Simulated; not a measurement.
**Which starts lead to the lowest Li3YIr3Pd cell?**

Theory: DFT PBE, scalar-relativistic, plane waves, PAW. Each cell gets a short relaxation within its symmetry: 420 eV, a coarse mesh through Γ, smearing of 0.2 eV, at most 16 steps to 0.08 eV/Å and 0.8 GPa. No spin polarisation. Energies are free energies per atom, good to about 0.1 eV/atom between metallic cells, end volumes are rough, and groups of ends are read at 0.1 Å.

The candidates are structure types from databases with the species swapped and random cells on Wyckoff sites, with guessed sizes.

| # | made from | sites | V start (Å³/atom) |
| --- | --- | --- | --- |
| 1 | random sites (P-6m2) | Li 1d, 2g; Y 1b; Pd 1f; Ir 3j | 15.8 |
| 2 | Li3CuOF3 cell (P4/mmm) | Li 2h, 1b; Y 1c; Pd 1a; Ir 2g, 1d | 11.6 |
| 3 | random sites (P31m) | Li 2b, 1a; Y 1a; Pd 1a; Ir 3c | 17.4 |
| 4 | random sites (Pm-3m) | Li 3d; Y 1b; Pd 1a; Ir 3c | 15.7 |
| 5 | random sites (P-6m2) | Li 1c, 1f, 1e; Y 1b; Pd 1a; Ir 3k | 15.6 |
| 6 | random sites (P-62m) | Li 3g; Y 1a; Pd 1b; Ir 3g | 17.1 |
| 7 | random sites (P4/mmm) | Li 2e, 1d; Y 1b; Pd 1c; Ir 2g, 1a | 13.8 |
| 8 | random sites (P4mm) | Li 2c, 1a; Y 1b; Pd 1a; Ir 2c, 1b | 16.8 |
| 9 | random sites (P-62m) | Li 3f; Y 1b; Pd 1a; Ir 3g | 16.6 |
| 10 | random sites (P4/mmm) | Li 1b, 2f; Y 1c; Pd 1a; Ir 2h, 1d | 15.0 |
| 11 | random sites (P-6m2) | Li 1a, 1f, 1b; Y 1e; Pd 1d; Ir 1c, 2h | 15.7 |
| 12 | random sites (R-3m) | Li 9d; Y 3b; Pd 3a; Ir 9e | 16.1 |
| 13 | random sites (P-62m) | Li 3g; Y 1a; Pd 1b; Ir 3f | 14.2 |
| 14 | random sites (P4mm) | Li 2c, 1b; Y 1b; Pd 1a; Ir 2c, 1b | 14.3 |
| 15 | random sites (P4/mmm) | Li 1c, 2e; Y 1a; Pd 1d; Ir 2f, 1b | 14.3 |
| 16 | random sites (P4mm) | Li 2c, 1b; Y 1a; Pd 1b; Ir 2c, 1a | 16.2 |
| 17 | random sites (Pm-3m) | Li 3c; Y 1b; Pd 1a; Ir 3d | 14.0 |
| 18 | random sites (P4/mmm) | Li 2e, 1a; Y 1d; Pd 1c; Ir 2h, 1b | 17.6 |
| 19 | random sites (P4/mmm) | Li 1a, 2e; Y 1b; Pd 1c; Ir 2f, 1d | 14.5 |
| 20 | random sites (P4/mmm) | Li 2f, 1c; Y 1d; Pd 1b; Ir 1a, 2e | 14.6 |
| 21 | random sites (Pm-3m) | Li 3c; Y 1a; Pd 1b; Ir 3d | 15.6 |
| 22 | random sites (P6/mmm) | Li 3f; Y 1b; Pd 1a; Ir 3g | 17.6 |
| 23 | random sites (P-6m2) | Li 1a, 2i; Y 1f; Pd 1c; Ir 3k | 17.1 |
| 24 | random sites (Pm-3m) | Li 3d; Y 1a; Pd 1b; Ir 3c | 17.6 |
| 25 | TaCu3Se3S cell (R3m) | Li 9b; Y 3a; Pd 3a; Ir 9b | 16.0 |
| 26 | LiNi3O3F cell (P4/mmm) | Li 2g, 1c; Y 1b; Pd 1d; Ir 2h, 1a | 13.4 |
| 27 | random sites (P-6m2) | Li 1a, 1c, 1b; Y 1e; Pd 1f; Ir 2g, 1d | 17.1 |
| 28 | random sites (P4mm) | Li 2c, 1a; Y 1b; Pd 1b; Ir 2c, 1b | 16.2 |

Problem. What does the screen give?

Solution. The lowest end has space group R-3m (No. 166) and 15.2 Å³/atom; only candidate 12 reaches it. The lowest start before relaxing, candidate 12, is that one.

```tsv
#	E start (eV/atom)	E end (eV/atom)	end group	V end (Å³/atom)	finished	same end as
12	0.14	0.00	R-3m	15.2	yes	-
16	0.40	0.12	P4mm	15.8	yes	-
8	1.25	0.19	P4mm	15.4	stopped early	-
9	1.65	0.27	P6/mmm	17.2	yes	-
13	1.28	0.28	P6/mmm	17.2	yes	9
22	0.80	0.28	P6/mmm	17.2	yes	9
25	2.42	0.33	R3m	14.9	stopped early	-
28	2.09	0.37	P4mm	20.8	yes	-
14	1.94	0.48	P4mm	18.7	yes	-
3	8.87	0.52	P31m	21.6	stopped early	-
11	3.97	0.75	P-6m2	23.2	yes	-
4	0.92	0.85	Pm-3m	17.8	yes	-
21	0.93	0.85	Pm-3m	18.0	yes	4
15	1.20	0.86	Pm-3m	17.7	yes	4
5	4.52	0.87	P-6m2	20.8	yes	-
20	1.28	0.87	P4/mmm	18.1	yes	-
26	1.16	0.88	P4/mmm	16.7	yes	-
2	1.83	0.88	P4/mmm	16.7	yes	26
23	4.30	0.90	P-6m2	25.9	yes	-
1	4.38	0.96	P-6m2	30.9	yes	-
17	1.15	1.00	Pm-3m	16.3	yes	-
19	1.12	1.01	Pm-3m	16.4	yes	17
24	1.07	1.05	Pm-3m	16.6	yes	17
27	1.44	1.31	P-6m2	17.6	yes	-
6	7.82	1.49	P-62m	32.3	yes	-
10	4.37	1.76	P4/mmm	29.8	yes	-
18	3.53	1.87	P4/mmm	28.4	yes	-
7	7.97	2.19	P4/mmm	30.0	yes	-
```

Energies count from the lowest end; groups are read at 0.1 Å. Cells stopped early, at the step cap or the time limit, are upper bounds. Ends are matched loosely, so a merged end can be a slightly distorted copy, and ends listed apart can be strained forms of one structure.

These runs have no spin–orbit coupling, which can matter for Ir. The runs shown took about 19 CPU minutes on Intel(R) Xeon(R) 6975P-C (Granite Rapids), a shared host. Some structure types and database cells were kept out of the candidates from the start, so a known form may be missing.
